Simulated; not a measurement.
# Ag started at a second open point in cubic perovskite BaZrO3, 41 atoms, charge +1

All numbers below come from DFT, PBEsol, PAW, plane waves.

Command:

```sh
dft run in.yaml --threads 2 --pin off --max-ram 30400MiB --runs-dir r --events-out ev --progress --plain --backend cuda --devices 0, --max-vram 18GiB
```

The input less its lattice and atoms:

```yaml
crystal:
  symmetry: { detect: false }
kpoints:
  mp_grid: { grid: [1, 1, 1], shift: [0.25, 0.25, 0.25] }
hamiltonian:
  xc: pbesol
total_charge: 1
scf:
  occupations: { method: fermi_dirac, width: 0.01 }
relax:
  f_tol: 0.03
  max_steps: 80
  escape_saddle: false
  adjacent_minimum: "off"
output:
  forces: true
  eigenvalues: true
  populations: true
  charged_corrections: { epsilon: 40 }
```

Start:

```xyz
41
Lattice="8.3620 0.0000 0.0000 0.0000 8.3620 0.0000 0.0000 0.0000 8.3620" Properties=species:S:1:pos:R:3 pbc="T T T"
Ba    8.3581    0.0056    8.3326
Ba    8.3514    0.0196    4.1761
Ba    0.0153    4.1907    8.3608
Ba    0.0219    4.1653    4.1565
Ba    4.1623    0.0026    8.3562
Ba    4.1677    8.3552    4.1964
Ba    4.2065    4.1927    0.0301
Ba    4.1840    4.1793    4.1439
Zr    2.0716    2.0958    2.1038
Zr    2.1053    2.0891    6.2531
Zr    2.0720    6.2721    2.0619
Zr    2.0977    6.2933    6.2794
Zr    6.3006    2.0890    2.0876
Zr    6.2875    2.1011    6.2894
Zr    6.2773    6.2166    2.0875
Zr    6.2793    6.2683    6.2982
O     2.0772    2.0866    0.0108
O     2.0939    2.0736    4.1723
O     2.0718    6.2892    8.3553
O     2.0726    6.2634    4.1373
O     6.2834    2.1060    0.0102
O     6.2441    2.0918    4.1686
O     6.2774    6.2660    0.0138
O     6.2289    6.2562    4.1803
O     8.3273    2.0957    2.1254
O     8.3425    2.0867    6.2538
O     0.0355    6.2588    2.0770
O     0.0131    6.2656    6.2151
O     4.1792    2.1035    2.0761
O     4.1614    2.1172    6.2859
O     4.1799    6.2962    2.1046
O     4.1760    6.2841    6.2757
O     2.1016    0.0135    2.0838
O     2.0782    0.0126    6.2833
O     2.0814    4.1838    2.0974
O     2.0880    4.1521    6.2449
O     6.2987    8.3184    2.0800
O     6.3124    0.0161    6.2516
O     6.2848    4.1949    2.0932
O     6.3126    4.1691    6.2716
Ag    4.2000    6.2541    4.1507
```

Steps:

```csv
step,energy less the first (eV),largest force component (eV/Å)
start,0.000,17.368
1,-4.976,7.661
2,-7.483,2.531
3,-7.877,1.099
4,-8.025,0.089
5,-8.031,0.040
6,-8.031,0.026
```

A structure on the way, about -7.88 eV from the start:

```
Ba Zr O Ag
1.0
     8.36196    0.00000    0.00000
     0.00000    8.36196    0.00000
     0.00000    0.00000    8.36196
Ba Zr O Ag
8 8 24 1
Direct
  0.00234 0.99165 0.99832
  0.00610 0.00171 0.49409
  0.99607 0.51288 0.99541
  0.99219 0.49982 0.49114
  0.50175 0.00237 0.99954
  0.51077 0.05343 0.50864
  0.49565 0.50267 0.99471
  0.48597 0.44541 0.49197
  0.24539 0.24806 0.24367
  0.24458 0.25012 0.75534
  0.24733 0.74821 0.24628
  0.24796 0.75012 0.75161
  0.75500 0.24991 0.24418
  0.75658 0.25218 0.75550
  0.75246 0.75064 0.24623
  0.75399 0.75232 0.75287
  0.25593 0.25377 0.99994
  0.24926 0.23926 0.50025
  0.23988 0.74068 0.99981
  0.22532 0.75452 0.50010
  0.74616 0.24302 0.00030
  0.75015 0.25980 0.50027
  0.76037 0.75853 0.00071
  0.77658 0.74521 0.50172
  0.00090 0.25697 0.24818
  0.00085 0.24065 0.75344
  0.99939 0.74017 0.24008
  0.00069 0.76024 0.76185
  0.50058 0.24122 0.25370
  0.50064 0.25864 0.74693
  0.49926 0.75580 0.22209
  0.50109 0.74386 0.77454
  0.23937 0.99779 0.24205
  0.25911 0.99937 0.75820
  0.25905 0.49756 0.25713
  0.24341 0.49925 0.74447
  0.75772 0.00020 0.25846
  0.73990 0.00194 0.74418
  0.74400 0.49994 0.24318
  0.76123 0.50147 0.75983
  0.50220 0.74920 0.49663
```

End:

```xyz
41
Lattice="8.3620 0.0000 0.0000 0.0000 8.3620 0.0000 0.0000 0.0000 8.3620" Properties=species:S:1:pos:R:3 pbc="T T T"
Ba    0.0006    8.3202    8.3570
Ba    8.3595    8.3528    4.1853
Ba    0.0023    4.2228    8.3575
Ba    0.0054    4.1906    4.1675
Ba    4.1909    8.3540    8.3521
Ba    4.2193    0.5004    4.2187
Ba    4.1743    4.1892    0.0006
Ba    4.1442    3.6807    4.1366
Zr    2.0463    2.0793    2.0410
Zr    2.0476    2.0912    6.3115
Zr    2.0635    6.2655    2.0567
Zr    2.0652    6.2720    6.2941
Zr    6.3166    2.0900    2.0425
Zr    6.3183    2.1018    6.3125
Zr    6.3005    6.2710    2.0580
Zr    6.3019    6.2773    6.2954
O     2.0880    2.1778    8.3583
O     2.0873    2.0254    4.1780
O     2.0170    6.1807    8.3547
O     1.9054    6.3340    4.1720
O     6.2759    2.0059    8.3575
O     6.2766    2.1540    4.1759
O     6.3483    6.3607    8.3592
O     6.4614    6.2128    4.1800
O     0.0015    2.1865    2.0796
O     0.0009    1.9944    6.2745
O     8.3614    6.1714    2.0144
O     0.0040    6.3712    6.3372
O     4.1832    2.0193    2.0841
O     4.1812    2.1613    6.2702
O     4.1783    6.3399    1.8941
O     4.1865    6.2032    6.4557
O     2.0029    8.3603    2.0048
O     2.1838    0.0038    6.3341
O     2.1873    4.1716    2.1741
O     2.0163    4.1780    6.1832
O     6.3486    0.0033    2.1678
O     6.1777    0.0091    6.1811
O     6.1808    4.1778    2.0215
O     6.3620    4.1822    6.3460
Ag    4.1839    6.2717    4.1737
```

Self-consistency was reached.


How much energy did the relaxation gain, and which atom moved most?

8.03 eV in 6 steps, from a start with small random displacements (neighbours that lie too close to an added atom are first pushed off) (the gain also holds any tilting of the ideal host); atom 6 (Ba) moved 0.51 Å, the median atom 0.09 Å (drift of the whole cell removed).

The one k point has no symmetry partners, which can distort the end along one axis.

A run of the PBEsol relaxation behind this (41 atoms in its input) took 21 s of wall time on one NVIDIA H100 GPU, with 2 threads of AMD EPYC 7R13. The machine was shared, and the program was a development build.
